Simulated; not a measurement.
A: Ge (space group P6_3/mmc), a = b = 4.0052 Å, c = 13.1414 Å, α = β = 90.00°, γ = 120.00°
B: ZnSnO₃ (LiNbO3 type, space group R3c), a = b = 5.2783 Å, c = 14.0099 Å, α = β = 90.00°, γ = 120.00°
C: LiTaO₃ (LiNbO3 type, space group R3c), a = 5.1399 Å, b = 5.1399 Å, c = 13.7710 Å, α = 90.00°, β = 90.00°, γ = 120.00°
D: NaInSe2 (space group R-3m), a = 3.971 Å, b = 3.971 Å, c = 20.896 Å, α = 90.00°, β = 90.00°, γ = 120.00°

Scan: energy against volume (even scaling of the relaxed cell, symmetry kept). All come from one method, each on a k mesh of its own. All were relaxed with their symmetry unable to fall. All are run without spin polarisation. Spin-orbit coupling is left out. This structure of Ge comes from the Materials Project and wasn't matched to a measured cell, so whether it has been observed is unchecked; the measured ambient cells at hand have space group No. 227. ZnSnO3 was placed on the LiNbO3 prototype and relaxed; this phase is known from high-pressure synthesis.

Problem. Rank these by bulk modulus at fixed cell shape (fitted) (highest first), as PBEsol (plane waves to 420 eV, PAW, scalar-relativistic) gives it.

Solution. B (185 GPa), C (125 GPa), A (67.1 GPa), D (42.7 GPa)

(Under strain, the slope of the energy per volume gives the stress and its curvature an elastic modulus.)
